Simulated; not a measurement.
Level of theory: DFT, PBEsol, scalar-relativistic, collinear spin; plane waves to 420 eV with PAW datasets, Γ-centred 8×8×10 mesh, 0.05 eV Gaussian smearing. The datasets are the program's generated set soft_2.

The calculation on XPdGe, where X is one element, gave:

```json
{
  "Space group": "P-6m2 (No. 187)",
  "Conventional cell": "a = 4.348 Å, b = 4.348 Å, c = 3.516 Å, α = 90.00°, β = 90.00°, γ = 120.00°",
  "Volume": "19.19 Å³/atom",
  "Band gap": "zero (metallic)",
  "Density of states at the Fermi level": "about 0.9 states/(eV·atom)",
  "Magnetic state": "non-magnetic (the starting moments died out)",
  "Site spin moments": "none",
  "f electrons (orthogonalised atomic orbitals)": "X 1.70",
  "Formation energy from the elements (0 K, uncorrected)": "-0.70 eV/atom"
}
```

Sites: X on 1a, Pd on 1f, Ge on 1d.

**Question.** Which element is X?
A. Ac
B. Pa
C. Bi
D. At

**Answer.** B. X is Pa, so the compound is PaPdGe.

The start was a prototype's sites filled with these elements, not a measured cell.

Spin–orbit coupling, which matters for such heavy elements, is left out. The starting moments died out; a magnetic state reached from other starts isn't excluded.

Time and hardware: a run of the calculation behind this (3 atoms in its input, 2 SCF iterations) took 37 s of wall time on 4 threads (processor not recorded). The program was a development build.
